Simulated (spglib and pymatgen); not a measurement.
# WSe$_{2}$: a form to analyse

Space group P-6m2 (No. 187); a = 3.318 Å, b = 3.318 Å, c = 29.739 Å, α = 90.00°, β = 90.00°, γ = 120.00°

| atom | site | symmetry | x | y | z |
|---|---|---|---|---|---|
| W | 1e | -6m2 | 0.6667 | 0.3333 | 0.0000 |
| W | 2h | 3m. | 0.3333 | 0.6667 | 0.2296 |
| Se | 2h | 3m. | 0.3333 | 0.6667 | 0.0559 |
| Se | 2i | 3m. | 0.6667 | 0.3333 | 0.1736 |
| Se | 2i | 3m. | 0.6667 | 0.3333 | 0.2854 |

Q: List the spots of the zero-order Laue zone for the beam along [111].

A: one of each Friedel pair, out to 0.93 1/Å (kinematic intensities, thin crystal, no double diffraction; above 0.5 % of the strongest):

| hkl | g (1/Å) | d (Å) | I (%) |
|---|---|---|---|
| 1 -1 0 | 0.348 | 2.874 | 100 |
| 1 0 -1 | 0.350 | 2.860 | 16 |
| 0 1 -1 | 0.350 | 2.860 | 16 |
| 2 -1 -1 | 0.604 | 1.656 | 25 |
| 1 -2 1 | 0.604 | 1.656 | 25 |
| 1 1 -2 | 0.606 | 1.649 | 11 |
| 2 -2 0 | 0.696 | 1.437 | 29 |
| 2 0 -2 | 0.699 | 1.430 | 2.5 |
| 0 2 -2 | 0.699 | 1.430 | 2.5 |
| 3 -2 -1 | 0.921 | 1.085 | 2.5 |
| 2 -3 1 | 0.921 | 1.085 | 2.5 |
| 3 -1 -2 | 0.923 | 1.083 | 1.4 |
| 1 -3 2 | 0.923 | 1.083 | 1.4 |
| 2 1 -3 | 0.926 | 1.080 | 0.8 |
| 1 2 -3 | 0.926 | 1.080 | 0.8 |

The structure is the DFT-relaxed one (GGA, GGA+U or r2SCAN) of Materials Project entry mp-1025572. (spglib and pymatgen; tolerance 0.01 Å.)
